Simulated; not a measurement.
Input:

Input:
```yaml
crystal:
  lattice:
    - [5.8594795358, 0.0, 0.0]
    - [0.0, 5.915439853, 0.0]
    - [0.0, 0.0, 3.2076583209]
  atoms:
    - { symbol: In, position: [0.0, 0.0, 0.0285264789] }
    - { symbol: In, position: [0.5, 0.5, 0.9714735211] }
    - { symbol: Sb, position: [0.0, 0.5, 0.2310090957] }
    - { symbol: Sb, position: [0.5, 0.0, 0.7689909043] }
kpoints:
  mp_grid: { grid: [7, 7, 13] }
  band_path:
    path:
      - [[0.0, 0.0, 0.0], [0.5, 0.0, 0.0], [0.5, 0.5, 0.0], [0.0, 0.5, 0.0], [0.0, 0.0, 0.0], [0.0, 0.0, 0.5], [0.5, 0.0, 0.5], [0.5, 0.5, 0.5], [0.0, 0.5, 0.5], [0.0, 0.0, 0.5]]  # Γ-X-S-Y-Γ-Z-U-R-T-Z
      - [[0.5, 0.0, 0.0], [0.5, 0.0, 0.5]]  # X-U
      - [[0.0, 0.5, 0.0], [0.0, 0.5, 0.5]]  # Y-T
      - [[0.5, 0.5, 0.0], [0.5, 0.5, 0.5]]  # S-R
    npoints: 9
hamiltonian:
  xc: r2scan
  pseudopotentials: { kind: paw }
scf:
  n_extra_bands: 8
  convergence: { dr2_threshold: 0.0000000001 }
  occupations: { method: gaussian, width: 0.05 }
checkpoint: { write: metal.run }
output:
  forces: true
  stress: true
  eigenvalues: true
  cutoff_correction: 700 eV
  dos:
    e_range: [-15.0, 12.0]
    de: 0.05
    nscf_kmesh: { grid: [11, 11, 19] }
    projected: { site_lists: { cell: [In, Sb] } }
```

Output (shortened):

```
Pseudopotential: In, paw, valence charge 13
Pseudopotential: Sb, paw, valence charge 15
Functional definition: r2SCAN
Crystal: 4 atoms, lattice volume = 111.182 Å³
Basis set: ecut = 500 eV, 2819 PW (Γ), exchange–correlation on 180×180×96 points (64 copies of the dense FFT grid, shifted against one another)
Bands: 36, of which v1, the nominal top of the filled ones, is band 28 counted from 1 (27 counted from 0)
Symmetry: 8 space group operations
Space group: Pmmn (ITA 59), of the structure as read, at distance tolerance 4.8e-5 Å
k-points: 112 of 637
SCF iter   1: F=—  HF=-24221.965121 eV  |F-HF|=—  |Δ(HF+E_count)|=         —  Δρ=6.52e-3  dr2=2.47e-2  dr2_τ=4.76e-3  ethr=1.77e-3  ⟨swp⟩=7.8  Hψ=19129  notcnv=0  defer=39
preconditioner: auto → Kerker (q_TF=auto, 2.434 Å⁻¹)
SCF iter   2: F=—  HF=-24221.994190 eV  |F-HF|=—  |Δ(HF+E_count)|=   2.91e-2  Δρ=3.06e-3  dr2=6.71e-3  dr2_τ=1.71e-4  ethr=4.42e-5  ⟨swp⟩=2.2  Hψ=7673  notcnv=0  defer=307
SCF iter   3: F=—  HF=-24221.994870 eV  |F-HF|=—  |Δ(HF+E_count)|=   6.80e-4  Δρ=9.22e-4  dr2=9.94e-4  dr2_τ=2.70e-5  ethr=1.20e-5  ⟨swp⟩=2.5  Hψ=5750  notcnv=0  defer=307
SCF iter   4: F=—  HF=-24221.994993 eV  |F-HF|=—  |Δ(HF+E_count)|=   1.24e-4  Δρ=2.19e-4  dr2=5.60e-5  dr2_τ=1.30e-6  ethr=1.78e-6  ⟨swp⟩=3.0  Hψ=5827  notcnv=0  defer=307
SCF iter   5: F=—  HF=-24221.995003 eV  |F-HF|=—  |Δ(HF+E_count)|=   9.19e-6  Δρ=1.03e-4  dr2=1.07e-5  dr2_τ=1.75e-7  ethr=9.99e-8  ⟨swp⟩=3.0  Hψ=6425  notcnv=0  defer=307
SCF iter   6: F=—  HF=-24221.995002 eV  |F-HF|=—  |Δ(HF+E_count)|=   5.17e-7  Δρ=1.36e-5  dr2=1.82e-7  dr2_τ=3.24e-9  ethr=1.91e-8  ⟨swp⟩=2.1  Hψ=5825  notcnv=0  defer=307
SCF iter   7: F=—  HF=-24221.995005 eV  |F-HF|=—  |Δ(HF+E_count)|=   2.86e-6  Δρ=3.57e-6  dr2=1.54e-8  dr2_τ=1.61e-10  ethr=3.25e-10  ⟨swp⟩=2.0  Hψ=5753  notcnv=0  defer=307
SCF iter   8: F=—  HF=-24221.995005 eV  |F-HF|=—  |Δ(HF+E_count)|=   7.69e-9  Δρ=9.61e-7  dr2=1.58e-9  dr2_τ=1.37e-11  ethr=2.75e-11  ⟨swp⟩=2.9  Hψ=6031  notcnv=0  defer=307
SCF iter   9: F=-24221.995005 eV  HF=-24221.995005 eV  |F-HF|=4.37e-11  |Δ(HF+E_count)|=  9.97e-10  Δρ=2.78e-7  dr2=9.24e-11  dr2_τ=1.04e-12  ethr=1.00e-12  ⟨swp⟩=9.3  Hψ=20242  notcnv=0
SCF 1 converged in 9 iterations: F = -24221.995005 eV  dr2 = 9.24e-11
NSCF: frozen V_eff on 112 k-points
NSCF: frozen V_eff on 360 k-points
SCF converged after 9 iterations
Free energy (F): -24221.995005 eV
Harris-Foulkes:  -24221.995005 eV  (|F-HF|=4.37e-11)
Internal energy: -24221.994241 eV  (E = F + TS)
E sigma→0 (E₀):  -24221.994623 eV
Entropy (-TS):   -0.000764 eV (-0.191 meV/atom)
Estimated correction to a cutoff of 700 eV: -0.001591 eV
Fermi energy:    10.055764 eV
--- Per-component energies (eV) ---
  E_band       = -412.561885
  E_kinetic    = 895.679843
  E_local      = -5299.638186  (includes V_loc(G=0)·N_el)
  E_nonlocal   = 1460.253729
  E_hartree    = 2277.816381
  E_xc         = -656.863634
  E_vxc        = -419.233579  (∫ρ·V_xc dr)
  E_paw        = -17569.414994  (= ΣΔE_a)
  E_vpaw       = -1634.002632  (= ΣTr[D̂ρ^β])
  E_aug_tail   = 0.000014  (compensation charges beyond the density's cutoff)
  E_vtau       = 28.746210  (kinetic-family band-sum trace: ∫τ·v_τ [+ j·A + Jᵃ·Aᵃ] dr)
  E_ewald      = -5332.770560
  E_core_change = 2.943166  (= ΣΔE_core)
  E_smearing   = -0.000764  (= −TS)
  E_closure    = 0.000000  (closes the sum)
  Σ components = -24221.995005   (vs F -24221.995005, Δ=0.00e0)
  [band-id]    e_kinetic+e_local+e_nonlocal+2·e_hartree+e_vxc+e_vpaw+e_augmentation_tail+e_vtau = -412.561838   (vs E_band -412.561885, Δ=4.76e-5)
--- Forces (eV/Å), atoms counted from 1 ---
  atom   1  In     0.00000000     0.00000000     0.00014015
  atom   2  In     0.00000000     0.00000000    -0.00014015
  atom   3  Sb     0.00000000     0.00000000    -0.00039362
  atom   4  Sb     0.00000000     0.00000000     0.00039362
  max |Σ_I F_I| component: 0.00e0 eV/Å
--- Stress (GPa, compression-positive) ---
        0.002641       0.000000       0.000000
        0.000000      -0.002173       0.000000
        0.000000       0.000000       0.002041
  P = ⅓ Tr σ = 0.0008 GPa (0.008 kbar)
--- Band table (eV; the first three rows and the last of 112) ---
  k-point 0: bands = ["-19.7352", "-19.7348", "-19.6351", "-19.6339", "-19.6332", "-19.6319", "-19.6308", "-19.6280", "-19.6182", "-19.6108", "-5.4333", "-5.3927", "-5.3255", "-5.1676", "-5.1543", "-5.0857", "-5.0658", "-5.0615", "-5.0566", "-5.0520", …
  k-point 1: bands = ["-19.7278", "-19.7274", "-19.6374", "-19.6362", "-19.6354", "-19.6342", "-19.6305", "-19.6278", "-19.6178", "-19.6107", "-5.4103", "-5.3677", "-5.3204", "-5.1661", "-5.1532", "-5.0848", "-5.0770", "-5.0724", "-5.0668", "-5.0618", …
  k-point 2: bands = ["-19.7074", "-19.7070", "-19.6436", "-19.6426", "-19.6416", "-19.6406", "-19.6297", "-19.6272", "-19.6170", "-19.6104", "-5.3470", "-5.3078", "-5.2968", "-5.1620", "-5.1501", "-5.1076", "-5.1022", "-5.0948", "-5.0890", "-5.0822", …
  k-point 111: bands = ["-19.6741", "-19.6741", "-19.6717", "-19.6717", "-19.6243", "-19.6243", "-19.6108", "-19.6107", "-19.6073", "-19.6073", "-5.2616", "-5.2606", "-5.2159", "-5.2144", "-5.1765", "-5.1710", "-5.1174", "-5.1138", "-4.9809", "-4.9772", …
```

Cost: roughly 2.1 core-minutes on shared cores.

The first step of the workflow began from a Materials Project structure, measured or hypothetical; the Crystallography Open Database copy checked does not list it. It is not the phase usual at ambient conditions (space group No. 216). The r²SCAN relaxation kept the symmetry of its start; whether a distortion lowers the energy is not shown. Spin–orbit coupling is left out wherever it is not named.

Potentials: the later of the program's two PAW sets.

The program is a plane-wave DFT code.
